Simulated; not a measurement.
GaP:
```cif
data_Ga2P2
_chemical_formula_sum 'Ga2 P2'
_space_group_name_H-M_alt 'P63mc'
_space_group_IT_number 186
_space_group_name_Hall 'P 6c -2c'
_cell_length_a 3.83294
_cell_length_b 3.83294
_cell_length_c 6.31849
_cell_angle_alpha 90.000
_cell_angle_beta 90.000
_cell_angle_gamma 120.000
loop_
_atom_site_label
_atom_site_type_symbol
_atom_site_symmetry_multiplicity
_atom_site_Wyckoff_symbol
_atom_site_fract_x
_atom_site_fract_y
_atom_site_fract_z
_atom_site_occupancy
Ga1 Ga 2 b 0.33333 0.66667 0.00006 1
P1 P 2 b 0.33333 0.66667 0.37394 1
```

Relaxed at zero pressure with DFT-PBEsol with PAW potentials.

Q: The volume is lowered by 6 % and shape and atoms relax at that volume. What pressure results, and how do the axes share the change?

A: 6.0 GPa; a -2.1 %, b -2.1 %, c -1.9 %; the energy rises by 21 meV/atom.

Q: The gap sampled on the k-mesh is 1.29 eV before. And after?

A: 1.30 eV.

Q: Give the new structure.

A: 
Space group P6₃mc (No. 186); a = b = 3.7528 Å, c = 6.1957 Å, α = β = 90.00°, γ = 120.00°

```json
[
 {"atom": "Ga", "site": "2b", "symmetry": "3m.", "x": "0.3333", "y": "0.6667", "z": "0.0003"},
 {"atom": "P", "site": "2b", "symmetry": "3m.", "x": "0.3333", "y": "0.6667", "z": "0.3737"}
]
```

The phase is kept; no other phase was compared at this pressure.

Space group P6_3mc (wurtzite). The first step of the workflow began from a Materials Project structure, measured or hypothetical; the Crystallography Open Database copy checked does not list it. It is not the phase usual at ambient conditions (space group No. 216). The PBEsol relaxation kept the symmetry of its start; whether a distortion lowers the energy is not shown. Spin–orbit coupling is left out wherever it is not named.

Potentials: the later of the program's two PAW sets.
